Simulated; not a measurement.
Given:

AgI:
```
AgI
1.0
    4.47316     0.00000     0.00000
   -2.23658     3.87387     0.00000
    0.00000     0.00000    14.96611
Ag I
4 4
Direct
  0.00000   0.00000   0.32290
  0.00000   0.00000   0.82290
  0.66667   0.33333   0.42718
  0.33333   0.66667   0.92718
  0.00000   0.00000   0.01449
  0.00000   0.00000   0.51449
  0.66667   0.33333   0.23544
  0.33333   0.66667   0.73544
```

This is the r²SCAN+D4-relaxed structure.

Problem. All from plane-wave PAW r²SCAN+D4, unless another level is named. Predict the Poisson's ratio.

Solution. 0.34.

Problem. What about the highest zone-centre frequency (without LO–TO term)?

Solution. 132 cm^-1.

Problem. Predict the vibrational entropy at 300 K.

Solution. 55.0 J/(K·mol of atoms).

Problem. Give the zero-point energy.

Solution. 13.7 meV/atom.

Space group P6_3mc. The workflow started from a Materials Project entry (that database holds measured and hypothetical structures alike). Its sites differ from those of the usual phase in this space group: another stacking or structure type. Symmetry was held in the r²SCAN+D4 relaxation; whether a distortion lowers the energy is not shown. No spin polarisation was allowed. Spin–orbit coupling is left out wherever it is not named.

Potentials: the earlier of the program's two PAW sets.
